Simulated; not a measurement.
ScAg (CsCl type)

```
CELL_PARAMETERS angstrom
      3.33906     0.00000     0.00000
      0.00000     3.33906     0.00000
      0.00000     0.00000     3.33906
ATOMIC_POSITIONS crystal
  Sc 0.50000 0.50000 0.50000
  Ag 0.00000 0.00000 0.00000
```

Method: LDA (plane waves to 420 eV, PAW, scalar-relativistic). Harmonic phonons by density-functional perturbation theory on a 14×14×14 k mesh, in cm⁻¹ and rounded to 5; i marks imaginary ones, q is in fractions of the reciprocal vectors of the cell shown, and the three acoustic modes at Γ are left out. ScAg is run without spin polarisation. ScAg was relaxed with its symmetry unable to fall.

Q: Predict the phonon wavenumbers at Γ, X = (0.5, 0.0, 0.0), M = (0.5, 0.5, 0.0), R = (0.5, 0.5, 0.5).

A: 
| q | wavenumbers (cm⁻¹) |
|---|---|
| Γ | 170 (×3) |
| X = (0.5, 0.0, 0.0) | 90, 95 (×2), 150 (×2), 235 |
| M = (0.5, 0.5, 0.0) | 10 (×2), 90, 130, 220 (×2) |
| R = (0.5, 0.5, 0.5) | 70 (×3), 215 (×3) |
